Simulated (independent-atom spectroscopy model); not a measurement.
## Tb₂SeO₂: X-ray fluorescence

Material: Tb₂SeO₂, density 8.145 g/cm³ (from a DFT-relaxed cell). Calculated with the Sherman equation for a thick sample under monochromatic light: primary fluorescence only, ideal detector. Only a fixed set of main lines is modelled (Kα, Kβ; from Sc Lℓ, Lη, Lα, Lβ1-4,6,15, Lγ1-3; from Gd Mα and Mβ, which are rough), and Siegbahn partners within 80 eV are merged at their weighted mean. Lines under 1 keV or 0.3 % are left out.

Input settings:

```yaml
task: "xrf"
elements: ["Tb", "Se", "O"]
counts: [2, 1, 2]
density: 8.145   # g/cm^3
photon_energy: 30.0   # keV
incidence_angle: 60   # deg
take_off_angle: 40   # deg
```

Conditions: 30 keV photons, incidence 60°, take-off 40° from the surface.

| energy (keV) | assignment | relative intensity | depth (μm) |
| --- | --- | --- | --- |
| 5.546 | Tb Lℓ | 1.2 | 2.9 |
| 6.269 | Tb Lα1,2 | 37.6 | 3.9 |
| 6.284 | Tb Lη | 0.66 | 3.9 |
| 6.940 | Tb Lβ4 | 9.6 | 5.0 |
| 6.977 | Tb Lβ1 | 31.7 | 5.1 |
| 7.097 | Tb Lβ3 | 14.3 | 5.3 |
| 7.116 | Tb Lβ6 | 0.50 | 5.3 |
| 7.367 | Tb Lβ2,15 | 9.3 | 5.8 |
| 8.105 | Tb Lγ1 | 3.5 | 3.2 |
| 8.413 | Tb Lγ2,3 | 3.0 | 2.6 |
| 11.208 | Se Kα1,2 | 100.0 | 4.6 |
| 12.494 | Se Kβ1,3 | 19.5 | 6.0 |
| 12.652 | Se Kβ2 | 1.1 | 6.1 |

The depth is the 1/e sampling depth of each line in this geometry.

No peak is listed for O: its lines are not excited, lie outside the range or fall under the cut.
